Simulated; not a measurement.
**SrIr₂, vacancy hop by nudged elastic band**

Launch command:

```bash
dft run input.yaml --threads 4 --pin off --max-ram 8192MiB --backend cpu --events-out ev --progress --plain --runs-dir out
```

input.yaml:

```yaml
crystal:
  lattice:
    - [0.0, 3.984622, 3.984622]
    - [3.984622, 0.0, 3.984622]
    - [7.969244, 7.969244, 0.0]
  atoms:
    - { symbol: Sr, position: [-0.00293336, -0.00377963, -0.00011891] }
    - { symbol: Sr, position: [0.25229376, 0.2548432, 0.12237266] }
    - { symbol: Ir, position: [0.62709362, 0.62228676, 0.31105917] }
    - { symbol: Ir, position: [0.12246425, 0.63165602, 0.30861268] }
    - { symbol: Ir, position: [0.63608859, 0.62778682, 0.06087206] }
    - { symbol: Ir, position: [0.62796542, 0.12398124, 0.31075023] }
    - { symbol: Sr, position: [-0.004085, 0.001052, 0.50121546] }
    - { symbol: Sr, position: [0.25223741, 0.25648655, 0.62450032] }
    - { symbol: Ir, position: [0.62320788, 0.62569103, 0.81433869] }
    - { symbol: Ir, position: [0.62464979, 0.63353223, 0.56243072] }
    - { symbol: Ir, position: [0.62894381, 0.13051647, 0.80904476] }
kpoints:
  mp_grid: { grid: [3, 3, 2] }
magnetization:
  spin_polarized: false
scf:
  occupations: { method: cold, width: 0.15 }
hamiltonian:
  pseudopotentials: { kind: paw }
  xc: pbe
basis:
  ecutwfc: 420
neb:
  images: 5
  relax_end_points: true
  climbing: true
  f_tol: 0.1
  max_iterations: 40
  order_check: false
  final_atoms:
    - { symbol: Sr, position: [-0.00293336, -0.00377963, -0.00011891] }
    - { symbol: Sr, position: [0.25229376, 0.2548432, 0.12237266] }
    - { symbol: Ir, position: [0.62709362, 0.62228676, 0.31105917] }
    - { symbol: Ir, position: [0.12246425, 0.63165602, 0.30861268] }
    - { symbol: Ir, position: [0.63608859, 0.62778682, 0.06087206] }
    - { symbol: Ir, position: [0.62796542, 0.12398124, 0.31075023] }
    - { symbol: Sr, position: [-0.004085, 0.001052, 0.50121546] }
    - { symbol: Sr, position: [0.25223741, 0.25648655, 0.62450032] }
    - { symbol: Ir, position: [0.62320788, 0.62569103, 0.81433869] }
    - { symbol: Ir, position: [0.13160456, 0.6186091, 0.81370145] }
    - { symbol: Ir, position: [0.62894381, 0.13051647, 0.80904476] }
```

Origin of the cell: a database entry, scaled a little.

The cell is 1×1×2 cells of SrIr2 with one Ir taken out; atom 10 (Ir) hops into the empty site, 2.81 Å away before the end points are relaxed. All atoms were shaken by about 0.02 Å first.

Output (shortened):

```
SCF iter   1: F=—  HF=-97724.549965 eV  Δρ=8.00e-3  dr2=1.79e-1
SCF iter   2: F=—  HF=-97724.540641 eV  S|Δr|=    0.00e0  Δρ=4.14e-3  dr2=5.56e-2
SCF iter   3: F=—  HF=-97724.534176 eV  S|Δr|=    0.00e0  Δρ=8.05e-4  dr2=2.57e-3
[… 3 lines left out …]
SCF iter   7: F=—  HF=-97724.534505 eV  S|Δr|=    0.00e0  Δρ=1.58e-5  dr2=1.64e-6
SCF iter   8: F=—  HF=-97724.534504 eV  S|Δr|=    0.00e0  Δρ=4.69e-6  dr2=1.04e-7
SCF iter   9: F=-97724.534504 eV  HF=-97724.534504 eV  S|Δr|=    0.00e0  Δρ=1.77e-6  dr2=1.89e-8
NEB iter   1: max|band force component| = 3.841e0 eV/Å  barrier→ = 2.3465 eV  barrier← = 2.2833 eV  Δτ_max = 0.2000 Å  (65 SCF iters)
NEB iter   2: max|band force component| = 1.015e0 eV/Å  barrier→ = 1.6769 eV  barrier← = 1.6137 eV  Δτ_max = 0.1224 Å  (46 SCF iters)
NEB iter   3: max|band force component| = 2.781e-1 eV/Å  barrier→ = 1.4463 eV  barrier← = 1.3831 eV  CI = image 3  Δτ_max = 0.0704 Å  (43 SCF iters)
NEB iter   4: max|band force component| = 1.534e-1 eV/Å  barrier→ = 1.3966 eV  barrier← = 1.3334 eV  CI = image 3  Δτ_max = 0.1203 Å  (40 SCF iters)
NEB iter   5: max|band force component| = 1.483e-1 eV/Å  barrier→ = 1.3656 eV  barrier← = 1.3024 eV  CI = image 3  Δτ_max = 0.0626 Å  (46 SCF iters)
NEB iter   6: max|band force component| = 1.334e-1 eV/Å  barrier→ = 1.3533 eV  barrier← = 1.2901 eV  CI = image 3  Δτ_max = 0.1480 Å  (42 SCF iters)
NEB iter   7: max|band force component| = 4.772e-1 eV/Å  barrier→ = 1.3468 eV  barrier← = 1.2836 eV  CI = image 3  Δτ_max = 0.0749 Å  (39 SCF iters)
NEB iter   8: max|band force component| = 1.500e-1 eV/Å  barrier→ = 1.3439 eV  barrier← = 1.2807 eV  CI = image 3  Δτ_max = 0.0340 Å  (39 SCF iters)
NEB iter   9: max|band force component| = 1.905e-1 eV/Å  barrier→ = 1.3465 eV  barrier← = 1.2834 eV  CI = image 3  Δτ_max = 0.0170 Å  (39 SCF iters)
NEB iter  10: max|band force component| = 1.172e-1 eV/Å  barrier→ = 1.3422 eV  barrier← = 1.2790 eV  CI = image 3  Δτ_max = 0.0170 Å  (39 SCF iters)
NEB iter  11: max|band force component| = 2.557e-2 eV/Å  barrier→ = 1.3421 eV  barrier← = 1.2789 eV  CI = image 3  Δτ_max = 0.0000 Å  (31 SCF iters)
--- NEB band (7 images, 11 band iterations, 469 SCF iterations, 174 more in tests of the images' electronic states and relaxations of end points) ---
  forward barrier  = 1.342069 eV
  backward barrier = 1.278897 eV
  lagrangian_above_aufbau_ev (what the smearing adds, to first order; not taken off the barriers): saddle image -0.035549 eV, end points -0.010579 and -0.000648 eV
  climbing image's point = of an order that was not read
  energies are F+E_penalty+E_count in eV, relative to image 0
  image     s (Å)  Δ vs image 0  max|band force component| (eV/Å)
      0    0.0000      0.000000                                 —
      1    0.5678      0.253874                          6.463e-3
      2    1.1359      0.929115                          1.121e-2
  *   3    1.7043      1.342069                          9.063e-3
      4    2.3029      0.780189                          1.029e-2
      5    2.9018      0.183400                          2.557e-2
      6    3.5018      0.063172                                 —
```

The converged band:

| image | path over all atoms (Å) | ΔF (eV) | Ir x | y | z (Å) |
| --- | --- | --- | --- | --- | --- |
| 0 | 0.00 | 0.000 | 6.97 | 7.32 | 5.01 |
| 1 | 0.57 | 0.254 | 7.20 | 7.39 | 4.78 |
| 2 | 1.14 | 0.929 | 7.56 | 7.39 | 4.41 |
| 3 | 1.70 | 1.342 | 7.96 | 7.40 | 4.01 |
| 4 | 2.30 | 0.780 | 8.38 | 7.41 | 3.58 |
| 5 | 2.90 | 0.183 | 8.76 | 7.35 | 3.21 |
| 6 | 3.50 | 0.063 | 8.98 | 7.21 | 2.99 |

Relaxed start, forces in eV/Å:

```xyz
11
Lattice="0.000 3.985 3.985 3.985 0.000 3.985 7.969 7.969 0.000" Properties=species:S:1:pos:R:3:forces:R:3 pbc="T T T" image=0
Sr    0.035   -0.195   -0.021    0.001    0.004   -0.001
Sr    1.960    1.883    2.034    0.003    0.000   -0.003
Ir    4.888    5.022    4.984    0.005    0.005    0.005
Ir    5.046    2.792    2.934    0.013   -0.007   -0.009
Ir    3.195    2.889    4.783   -0.007    0.000    0.002
Ir    3.007    5.024    3.093   -0.008    0.005   -0.004
Sr    3.895    4.106    0.108    0.000   -0.002    0.005
Sr    5.897    6.050    2.094   -0.001   -0.002   -0.001
Ir    9.059    8.927    5.109   -0.004   -0.005   -0.002
Ir    6.972    7.322    5.005   -0.001    0.002    0.005
Ir    6.867    8.928    2.916    0.001    0.000    0.004
```

Highest image (3), forces in eV/Å:

```xyz
11
Lattice="0.000 3.985 3.985 3.985 0.000 3.985 7.969 7.969 0.000" Properties=species:S:1:pos:R:3:forces:R:3 pbc="T T T" image=3
Sr   -0.055   -0.024    0.063   -0.002   -0.001    0.001
Sr    1.963    1.854    2.028   -0.002   -0.002    0.002
Ir    5.048    4.855    5.081   -0.005    0.003   -0.006
Ir    4.947    2.837    3.031   -0.004    0.004    0.000
Ir    3.127    3.009    4.846    0.003   -0.002   -0.006
Ir    2.908    4.855    2.936    0.009   -0.002    0.006
Sr    4.004    3.737   -0.003    0.001    0.001    0.000
Sr    5.978    5.733    2.011    0.002    0.003   -0.002
Ir    9.081    9.256    5.131   -0.002   -0.002    0.000
Ir    7.957    7.402    4.012    0.000    0.002    0.000
Ir    6.834    9.254    2.892   -0.001   -0.003    0.004
```

Relaxed end, forces in eV/Å:

```xyz
11
Lattice="0.000 3.985 3.985 3.985 0.000 3.985 7.969 7.969 0.000" Properties=species:S:1:pos:R:3:forces:R:3 pbc="T T T" image=6
Sr    0.013   -0.045   -0.001   -0.009   -0.004    0.007
Sr    1.974    2.038    2.019    0.010    0.001   -0.007
Ir    4.832    4.952    5.033   -0.013    0.003    0.014
Ir    4.966    2.750    3.010    0.007   -0.019   -0.011
Ir    2.984    2.987    4.995    0.011    0.007   -0.011
Ir    2.945    4.949    3.148   -0.009    0.006    0.005
Sr    3.939    3.998    0.060   -0.003   -0.014   -0.006
Sr    6.017    5.962    1.958    0.008    0.017    0.001
Ir    9.107    8.990    4.950    0.012    0.007    0.008
Ir    8.975    7.212    2.991   -0.003   -0.009    0.006
Ir    7.012    8.994    2.854   -0.011    0.005   -0.005
```

Barrier of this path: 1.34 eV forwards, 1.28 eV backwards, after 11 band iterations.

Caveats: no moments, though an odd count or open d shells may carry them; no spin-orbit coupling, though heavy elements are present; the k mesh is coarse if the cell is a metal; a small cell with a neutral vacancy and no spin, whose shape can make like sites unlike; the cell is held at a rescaled volume, and strain moves barriers; the hop was drawn among near neighbours and need not be the easiest path; few images and a loose tolerance, and neither the top nor the ends were tested for their order.

Time: 6.1 min on 4 threads of Intel(R) Xeon(R) Platinum 8259CL CPU @ 2.50GHz (Skylake/Cascade Lake), with other jobs on the host, peak memory 1.7 GiB, from the program's own first density.
